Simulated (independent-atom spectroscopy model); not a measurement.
**X-ray reflectivity of Sn / SrTiO₃**

Model calculation of the specular X-ray reflectivity by Parratt recursion with Névot-Croce roughness and Henke factors; no beam divergence or background; θ is the grazing angle of incidence, not 2θ. Photon energy 17479.3 eV; layers from the top.

| layer | density (g/cm³) | thickness (nm) | roughness of its top (nm) |
| --- | --- | --- | --- |
| Sn | 7.18 | 5.54 | 0.72 |
| SrTiO₃ | 5.12 | substrate | 0.62 |

(θ (°), log₁₀ R): (0.100, -0.02), (0.150, -0.33), (0.200, -1.06), (0.250, -1.61), (0.300, -2.18), (0.350, -2.78), (0.400, -3.27), (0.450, -3.43), (0.500, -3.52), (0.550, -3.69), (0.600, -3.97), (0.650, -4.38), (0.700, -4.90), (0.750, -5.36), (0.800, -5.46), (0.850, -5.47), (0.900, -5.61), (0.950, -5.88), (1.000, -6.30), (1.050, -6.90), (1.100, -7.66), (1.150, -7.73), (1.200, -7.61), (1.250, -7.70), (1.300, -7.96), (1.350, -8.40)

The reflectivity stays below one half from 0.15° on. Away from its ends the grid shows 1 minimum deeper than 0.02 in log₁₀ R, and log₁₀ R is -8.4 at 1.35°.
